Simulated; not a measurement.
## The Mg–I system

The calculation used DFT PBE, scalar-relativistic, plane waves, PAW. All cells share a 420 eV cutoff and Γ-centred k meshes spaced at most about 0.3 Å⁻¹ (about 0.25 or finer for metals, 2π included). No spin polarisation.

Energies over the elements count from the elements' standard structures at the same level, with no fitted energy shifts.

Temperature and zero-point effects are left out. Weakly bound directions are ill-defined at this level, which has no dispersion term (Mg2I P4/mmm, MgI2 P-3m1). These runs have no spin–orbit coupling, which can matter for I. Kohn–Sham gaps at this level usually fall short of measured ones. The missing spin–orbit coupling can work the other way here. In Mg2I P4/mmm, Mg4I3 Pm-3m, MgI P-6m2 an odd number of electrons in the primitive cell allows no gap without spin; a larger cell or a magnetic state could open one. The reference form of I is held partly by dispersion forces, which this level lacks.

Database cells and invented structures were relaxed alike (other known phases may be missing); the table has the lowest at each composition. The lowest database cell of Mg (-0.002) lies slightly below the reference, and the hull starts from that value.

```
phase  lowest structure              reached from  V (Å³/atom)  ΔE_f (eV/atom)  above hull (eV/atom)  gap on mesh (eV)
 Mg2I  P4/mmm (No. 123)               random cell         46.4           0.339                 0.874              0.00
Mg4I3   Pm-3m (No. 221)         W3N4 type (Pm-3m)         36.9          -0.033                 0.655              0.00
  MgI   P-6m2 (No. 187)         PrNd type (P-6m2)         31.4          -0.311                 0.491              0.00
 MgI2   P-3m1 (No. 164)  a Materials Project cell         39.6          -1.068                 0.000              3.63
 MgI3    R-3c (No. 167)          AlF3 type (R-3c)         36.6          -0.576                 0.226              0.00
```

On the hull of the phases computed: MgI2.

MgI3 in this cell would release 226 meV/atom by parting into 25.0 % I + 75.0 % MgI2 (shares of atoms). MgI in this cell would release 0.49 eV/atom by parting into 25.0 % Mg + 75.0 % MgI2 (shares of atoms). Mg4I3 in this cell would release 0.65 eV/atom by parting into 35.7 % Mg + 64.3 % MgI2 (shares of atoms). Some types were kept out of the candidates beforehand, so the set may lack a known form.
